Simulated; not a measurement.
# Computed properties of Y2N

Y2N:
```yaml
crystal:
  lattice:
    - [3.46378, 0.00000, 0.00000]
    - [-1.73189, 2.99972, 0.00000]
    - [0.00000, 0.00000, 5.92851]
  atoms:
    - { symbol: N, position: [0.00000, 0.00000, 0.00000] }
    - { symbol: Y, position: [0.33333, 0.66667, 0.22156] }
    - { symbol: Y, position: [0.66667, 0.33333, 0.77844] }
```

Space group P-3m1 (No. 164), anti-CdI2 type; conventional cell a = 3.464 Å, b = 3.464 Å, c = 5.929 Å, α = 90.00°, β = 90.00°, γ = 120.00°.

Method: DFT-PBEsol with PAW potentials. Geometry: relaxed at this level of theory. Other levels are named where they apply.

Cell and energy:

| Property | Result |
|---|---|
| Volume per atom | 20.53 Å³ |
| Density | 5.17 g/cm³ |
| Formation energy from the elements (no fitted shifts) | -1.16 eV/atom |

Electronic structure:

| Item | Result |
|---|---|
| Electronic character | metallic (no gap) |
| Density of states at the Fermi level | 1.2 states/eV per atom (mean over ±0.08 eV) |
| Gap with spin–orbit coupling | none (metallic) |

Mechanics:

| Property | Result |
|---|---|
| Bulk modulus (Birch–Murnaghan fit) | 75.6 GPa |
| Pressure derivative B′ | 4.0 |
| Elastic constants (relaxed ions, GPa) | C11 = 167, C12 = 53.3, C13 = 30.4, C14 = -1.8, C33 = 139, C44 = -1.1 |
| Mechanical stability | marginal (the smallest eigenvalue of C is near zero) |

Phonons:

| Item | Result |
|---|---|
| Highest zone-centre frequency | 11.77 THz |
| Zone-centre stability | no imaginary mode at Γ |

A made-up cell: these elements were put on the sites of a structure type; neither database checked (COD, Materials Project) lists it. Whether it is the stable phase at ambient conditions was not checked. The cell was relaxed with PBEsol under the symmetry of its start. No spin polarisation was allowed. With an odd number of electrons in the cell and no spin polarisation, the count alone makes it a metal. As this level gives no gap, shear constants depend on the k-mesh and smearing (Fermi–Dirac, 0.1 eV here). As this level gives no gap, phonon frequencies hold no LO–TO term and depend on the k-mesh and smearing (Fermi–Dirac, 0.1 eV here). The references are the lowest solids computed at this level, not always the standard phases (solids in place of the gases). Scalar-relativistic: spin–orbit coupling is off unless named, which matters more the heavier the elements.

Potentials: the later of the program's two PAW sets.
